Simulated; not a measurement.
A starting guess for Rb:

```yaml
crystal:
  lattice:
    - [-2.79500, 2.79500, 2.79500]
    - [2.79500, -2.79500, 2.79500]
    - [2.79500, 2.79500, -2.79500]
  atoms:
    - { symbol: Rb, position: [0.00000, 0.00000, 0.00000] }
```

### Question
What pressure does PBE+D3(BJ) (plane waves, PAW) find here?

### Answer
-0.05 GPa.

### Question
Cell and atoms are relaxed under the start's symmetry. What changes?

### Answer
The volume shrinks by 1.7 % and the energy changes by 0 meV/atom; space group Im-3m. Structure at the end of this first relaxation, on a coarse k-mesh:
```yaml
crystal:
  lattice:
    - [-2.77912, 2.77912, 2.77912]
    - [2.77912, -2.77912, 2.77912]
    - [2.77912, 2.77912, -2.77912]
  atoms:
    - { symbol: Rb, position: [0.00000, 0.00000, 0.00000] }
```

The PBE+D3(BJ) relaxation kept the symmetry of its start. The pairwise dispersion correction was not fitted to metals.

Potentials: the later of the program's two PAW sets.
